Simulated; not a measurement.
Consider the following.

hypothetical GaSb (rock salt), conventional cell a = b = c = 5.710 Å, α = β = γ = 90.00°. The calculation uses the primitive cell of 2 atoms, to which meshes and values per cell refer.

E(V) scan at fixed shape, V₀ the volume above. Symmetry pins the atoms to their sites.

All values below come from PBE-D3(BJ) (plane waves to 420 eV, PAW, scalar-relativistic). k mesh 14×14×14 (Γ-centred), Fermi-Dirac smearing 0.05 eV. The energy includes the smearing's −TS. Stress and pressure are positive under compression. GaSb was placed on the given prototype; in this space group it isn't among the measured cells at hand, so it is a hypothetical phase, unless it forms under other conditions; the measured ambient cells at hand have space group No. 216. GaSb was relaxed with its symmetry unable to fall. Spin-orbit coupling is left out, though Sb is heavy. The relaxation of GaSb began in Pnma and ended in this group. The zero of ΔE is the relaxed starting cell.

The scan covers V/V₀ from 0.900 to 1.100 in 9 points.

**Question.** What is the fitted pressure derivative B₀′?

**Answer.** 4.9.

**Question.** What bulk modulus B₀ follows from a third-order Birch-Murnaghan fit?

**Answer.** 62.6 GPa.

(A scan under strain: stresses follow from slopes of the energy per volume, elastic moduli from its curvatures.)
